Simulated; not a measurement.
A starting guess for C:

```xyz
6
Lattice="-2.2100 2.2100 2.2100 2.2100 -2.2100 2.2100 2.2100 2.2100 -2.2100" Properties=species:S:1:pos:R:3 pbc="T T T"
C      1.1050     0.0000     2.2100
C      2.2100     1.1050     0.0000
C      0.0000     1.1050     2.2100
C      1.1050     2.2100     0.0000
C      2.2100     0.0000     1.1050
C      0.0000     2.2100     1.1050
```

Problem. What pressure does DFT-r²SCAN with PAW potentials find here?

Solution. -11.4 GPa.

Problem. Cell and atoms are relaxed under the start's symmetry. What changes?

Solution. The volume shrinks by 3.5 % and the energy changes by -9 meV/atom; space group Im-3m. Structure at the end of this first relaxation, on an 8×8×8 k-mesh:
```xyz
6
Lattice="-2.1840 2.1840 2.1840 2.1840 -2.1840 2.1840 2.1840 2.1840 -2.1840" Properties=species:S:1:pos:R:3 pbc="T T T"
C      1.0920     0.0000     2.1840
C      2.1840     1.0920     0.0000
C      0.0000     1.0920     2.1840
C      1.0920     2.1840     0.0000
C      2.1840     0.0000     1.0920
C      0.0000     2.1840     1.0920
```

The start of the workflow was typed in or built on a structure type; neither database checked (COD, Materials Project) lists it. It is not the phase usual at ambient conditions (space group No. 194, 227). The cell was relaxed with r²SCAN under the symmetry of its start; its stability against distortions is not shown here.

Potentials: the earlier of the program's two PAW sets. The files were generated under PBE; for other functionals the program regenerates the frozen cores, and for LDA and PBEsol the local potential too.
